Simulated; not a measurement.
Task: Each is relaxed and computed with r²SCAN (plane waves, PAW). Which is the only metal?
(A) BaAlGeH, P3m1 (Ba on 1b, Al on 1a, Ge on 1c, H on 1a)
(B) NiI2, R-3m (Ni on 3a, I on 6c)
(C) Rb2NiO2, I4/mmm (Rb on 4e, Ni on 2a, O on 4e)
(D) LaNiGe3, I4mm (La on 2a, Ni on 2a, Ge on 4b, Ge on 2a)

Result: D, LaNiGe3, I4mm (La on 2a, Ni on 2a, Ge on 4b, Ge on 2a). LaNiGe3: metal; NiI2: gap 1.06 eV (indirect); Rb2NiO2: gap 1.80 eV (indirect); BaAlGeH: gap 1.02 eV (indirect). Spin orders computed, not proven ground states: NiI2, R-3m (Ni on 3a, I on 6c) ferromagnetic; Rb2NiO2, I4/mmm (Rb on 4e, Ni on 2a, O on 4e) ferromagnetic. Standing as an ambient phase not checked: LaNiGe3, I4mm (La on 2a, Ni on 2a, Ge on 4b, Ge on 2a); NiI2, R-3m (Ni on 3a, I on 6c); Rb2NiO2, I4/mmm (Rb on 4e, Ni on 2a, O on 4e); BaAlGeH, P3m1 (Ba on 1b, Al on 1a, Ge on 1c, H on 1a). Weakly bound layers, chains or molecules computed without a dispersion correction, so cells and soft constants are ill determined: NiI2, R-3m (Ni on 3a, I on 6c). All cells were relaxed under the symmetry of their starts (and spin orders); stability against distortions was not tested throughout. Rows with no word on spin ran without spin polarisation. No Hubbard U is applied. Spin–orbit coupling is left out wherever it is not named.

Potentials: the later of the program's two PAW sets.
